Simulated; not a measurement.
According to LDA in a plane-wave PAW code, PbI2 in the trigonal phase (P3m1; Pearson symbol hP9) relaxes to a = 4.466 Å, c = 20.428 Å. Pb on 1a has 6 nearest neighbours from 3.18 Å (octahedral); Pb on 1b has 6 nearest neighbours from 3.18 Å (octahedral); Pb on 1b has 6 nearest neighbours from 3.18 Å (octahedral); I on 1c has 3 nearest neighbours from 3.18 Å (trigonal pyramidal). Its formation energy from the elements is -0.58 eV/atom, with no fitted shifts.

It is gapped at this level: 1.91 eV (direct). The valence maximum lies at A and the conduction minimum at A. The screened hybrid HSE06 puts the gap at 2.77 eV. Gap from LDA with spin–orbit coupling: 1.15 eV. Electrons at the band edge weigh 0.21, 0.21, 0.96 mₑ (principal values). The hole mass is 0.47, 0.57, 0.57 mₑ (principal values).

An equation-of-state fit gives a bulk modulus of 15.6 GPa. Bader charges are Pb +0.84, I -0.42 e.

The first step of the workflow began from a Materials Project structure, measured or hypothetical; the Crystallography Open Database files this formula in space group No. 156, but the cells were not matched. It is not the phase usual at ambient conditions (space group No. 164). Symmetry was held in the LDA relaxation; whether a distortion lowers the energy is not shown. A crystal of weakly bound layers computed without a dispersion correction: the cell and the soft elastic constants depend strongly on that. The references are the lowest solids computed at this level, not always the standard phases. Spin–orbit coupling is left out wherever it is not named.

Potentials: the later of the program's two PAW sets.
